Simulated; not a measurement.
ZnO:
```
ZnO
1.0
    0.00000     2.16496     2.16496
    2.16496     0.00000     2.16496
    2.16496     2.16496     0.00000
Zn O
1 1
Direct
  0.50000   0.50000   0.50000
  0.00000   0.00000   0.00000
```

Relaxed with PBE. Special points in fractions of this cell's reciprocal vectors: Γ (0.000, 0.000, 0.000); X (0.500, 0.000, 0.500); U (0.625, 0.250, 0.625); K (0.375, 0.375, 0.750); L (0.500, 0.500, 0.500); W (0.500, 0.250, 0.750).

Q: List the band energies nearest the valence-band maximum at these points for the unnamed program at the PBE level (PAW).

A: In eV from the valence-band maximum; about four levels below and three above (degenerate sets whole), none deeper than 8.9 eV; … stands for higher levels left out; points with the same levels are listed once.

```csv
k,below,above
Γ,-4.64 -4.64 -1.24 -1.24 -1.24,…
X,-4.34 -4.34 -4.07 -2.60 -2.60,…
U,-4.40 -3.61 -3.05 -1.38,…
L,-4.44 -4.44 -3.61 0.00 0.00,…
W,-4.16 -3.31 -3.31 -2.07,…
```

Space group Fm-3m (rock salt). This is a known high-pressure phase of the composition, computed here at zero pressure and temperature. Symmetry was held in the PBE relaxation; whether a distortion lowers the energy is not shown.

Potentials: the later of the program's two PAW sets.
